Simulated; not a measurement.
MoTe2:
```yaml
crystal:
  lattice:
    - [6.21080, 0.00000, 0.00000]
    - [-3.10540, 5.37871, 0.00000]
    - [0.00000, 0.00000, 34.00000]
  atoms:
    - { symbol: Te, position: [0.00000, 0.65169, 0.44360] }
    - { symbol: Te, position: [0.34831, 0.34831, 0.44360] }
    - { symbol: Te, position: [0.65169, 0.00000, 0.44360] }
    - { symbol: Mo, position: [0.71406, 0.71406, 0.49710] }
    - { symbol: Mo, position: [0.00000, 0.28594, 0.49710] }
    - { symbol: Mo, position: [0.28594, 0.00000, 0.49710] }
    - { symbol: Te, position: [0.00000, 0.00000, 0.55640] }
    - { symbol: Te, position: [0.33333, 0.66667, 0.54687] }
    - { symbol: Te, position: [0.66667, 0.33333, 0.54687] }
```
Free-standing layer in the xy plane with vacuum along z and no interaction between images.

Relaxed with PBE. Special points in fractions of this cell's reciprocal vectors: Γ (0.000, 0.000, 0.000); M (0.500, 0.000, 0.000); K (0.333, 0.333, 0.000).

List the band energies nearest the Fermi level at these points for DFT-PBE with PAW potentials.

In eV from the Fermi level; about four levels below and three above (degenerate sets whole), none deeper than 8.9 eV; points with the same levels are listed once.

```json
[
 {"k": "Γ", "below": "-1.24 -0.74 -0.74 -0.17", "above": "0.10 0.10 0.48 0.48"},
 {"k": "M", "below": "-1.13 -0.95 -0.68 -0.60", "above": "0.24 0.35 0.44"},
 {"k": "K", "below": "-1.43 -1.43 -0.89 -0.89 -0.78", "above": "0.11 0.42 0.42"}
]
```

Space group P31m (trimerised 1T (√3×√3)-type). The layer was typed in or built on a layer type; whether it exists free-standing was not checked. The PBE relaxation kept the symmetry of its start; whether a distortion lowers the energy is not shown. No spin polarisation was allowed. Scalar-relativistic: spin–orbit coupling is off unless named, which matters more the heavier the elements.

Potentials: the later of the program's two PAW sets.
